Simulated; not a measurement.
Crystals of one structure type (rock salt) and one family of elements, relaxed and computed with an electronic-structure code at the PBEsol level (PAW).

```
crystal  K_Hill (GPa)  G_Hill (GPa)
-------  ------------  ------------
LaSb             57.1             ?
LuBi             60.9          35.6
YSb              65.4          37.3
LaAs             70.9          41.7
LaP              77.5          45.8
YAs              82.6          54.2
LuN               184           153
```

### Question
Fit a straight line to ln G against ln K and predict the withheld value.

### Answer
Least squares on the 6 shown rows: ln G = 1.35 × ln K + (-2.008), with a scatter of 3 %. For LaSb this gives 31.6. The run itself gave 30.7, within the scatter.

Standing as an ambient phase not checked: LaSb, rock salt; LuBi, rock salt; YSb, rock salt; LaAs, rock salt; LaP, rock salt; YAs, rock salt; LuN, rock salt. All cells were relaxed under the symmetry of their starts (and spin orders); stability against distortions was not tested throughout. Rows with no word on spin ran without spin polarisation. Spin–orbit coupling is left out wherever it is not named.

Potentials: the later of the program's two PAW sets.
